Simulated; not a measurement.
Relaxed NbN (rock salt):

```
CELL_PARAMETERS angstrom
      0.00000     2.20579     2.20579
      2.20579     0.00000     2.20579
      2.20579     2.20579     0.00000
ATOMIC_POSITIONS crystal
  N  0.00000 0.00000 0.00000
  Nb 0.50000 0.50000 0.50000
```

In this cell atom 2 (Nb, nearest neighbour N at 2.206 Å; its periodic images, 3.1 Å or more away, move with it) is moved by s along Cartesian z, unit vector (0.000, 0.000, 1.000); all other atoms and the cell stay fixed.

The numbers are results of r2SCAN (plane waves to 500 eV, PAW, scalar-relativistic), not measurements. k mesh 15×15×15 (Γ-centred), Fermi-Dirac smearing 0.05 eV. The energy includes the smearing's −TS. With partly filled bands, energies and forces of such displacements shift with the k mesh and the smearing. NbN is run without spin polarisation. NbN was relaxed with its symmetry unable to fall. The PAW data are the program's earlier set. This is a high-temperature form of NbN. The zero of ΔE is the undisplaced structure.

The scan covers s from -0.440 to 0.440 Å in 11 points.

Task: Is this a single well or a double well?

Result: A single well with its minimum at or next to zero displacement.

Task: Is the energy the same for equal positive and negative displacements?

Result: Even: the same for both signs. With its periodic images moving along, the atom's site symmetry in this cell is m-3m.

Task: What is the energy change at s = 0.440 Å?

Result: 1077 meV/cell.

Task: What force acts on the atom along the line at s = -0.440 Å?

Result: 6.93 eV/Å.

Task: What is the force constant k = d²E/ds² of this move at s = 0?

Result: 7.06 eV/Å².

(A displaced cell: forces are minus the slopes of the energy, force constants its curvatures, and phonons follow from these.)
